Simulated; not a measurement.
BN (P6_3/mmc), relaxed and computed with several functionals (plane waves, PAW).

| functional | a (Å) | c (Å) | V (Å³/atom) | gap (eV) | ΔH_f (eV/atom) | electron conductivity mass (mₑ) |
|---|---|---|---|---|---|---|
| r²SCAN+D4 | 2.499 | 6.601 | 8.92 | 4.79 | -1.38 | 0.63 |
| LDA | [?] | [?] | [?] | [?] | [?] | [?] |
| PBE | 2.512 | 8.411 | 11.49 | 4.38 | -1.24 | 0.62 |

Q: Complete the blanks.

A: 
- LDA, a (Å): 2.489
- LDA, c (Å): 6.493
- LDA, V (Å³/atom): 8.71
- LDA, gap (eV): 4.03
- LDA, ΔH_f (eV/atom): -1.46
- LDA, electron conductivity mass (mₑ): 0.64

Relaxed far from the usual cell of the phase: BN, P6_3/mmc (B on 2c, N on 2d) with PBE. Weakly bound layers, chains or molecules computed without a dispersion correction, so cells and soft constants are ill determined: BN, P6_3/mmc (B on 2c, N on 2d) with LDA; BN, P6_3/mmc (B on 2c, N on 2d) with PBE. All cells were relaxed under the symmetry of their starts (and spin orders); stability against distortions was not tested throughout.

Potentials: the later of the program's two PAW sets.

The program is a plane-wave DFT code.

Formation energies count from the lowest solids of the elements computed at the same level, not from gases.
